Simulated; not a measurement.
SiO2 (space group Fd-3m)

```
CELL_PARAMETERS angstrom
      0.00000     3.70063     3.70063
      3.70063     0.00000     3.70063
      3.70063     3.70063     0.00000
ATOMIC_POSITIONS crystal
  Si 0.75000 0.75000 0.75000
  Si 0.50000 0.50000 0.50000
  O  0.62500 0.62500 0.12500
  O  0.62500 0.12500 0.62500
  O  0.62500 0.62500 0.62500
  O  0.12500 0.62500 0.62500
```

Equation-of-state scan: isotropic scaling of the cell above, V₀ being its volume. Symmetry pins the atoms to their sites.

Level of theory: r2SCAN (plane waves to 500 eV, PAW, scalar-relativistic). k mesh 8×8×8 (Γ-centred), Fermi-Dirac smearing 0.05 eV. Compression counts positive. SiO2 was relaxed with its symmetry unable to fall. This is a high-temperature form of SiO2.

At one point of the scan the stress tensor (GPa) is:

```
   -7.4      0.0      0.0
    0.0     -7.4      0.0
    0.0      0.0     -7.4
```

Question: Which point is it?
A) V/V₀ = 1.053
B) V/V₀ = 1.160
C) V/V₀ = 1.027
D) V/V₀ = 1.133

Answer: A, V/V₀ = 1.053

(Under strain, the slope of the energy per volume gives the stress and its curvature an elastic modulus.)
